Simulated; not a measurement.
Task: Each is relaxed and computed with PBEsol in a plane-wave PAW code. Which alone has a direct gap?
A) TiPbO3, P4mm (Ti on 1b, Pb on 1a, O on 1b, O on 2c)
B) BaF2, fluorite
C) BaZrO3, cubic perovskite
D) BaTiO3, P6_3/mmc (Pearson symbol hP30)

Result: D, BaTiO3, P6_3/mmc (Pearson symbol hP30). BaTiO3: gap 1.84 eV (direct); BaF2: gap 6.83 eV (indirect); BaZrO3: gap 3.17 eV (indirect); TiPbO3: gap 1.70 eV (indirect). Not the usual ambient phase: BaTiO3, P6_3/mmc (Pearson symbol hP30). All cells were relaxed under the symmetry of their starts (and spin orders); stability against distortions was not tested throughout. Rows with no word on spin ran without spin polarisation. Scalar-relativistic: spin–orbit coupling is off unless named, which matters more the heavier the elements.

Potentials: the later of the program's two PAW sets.
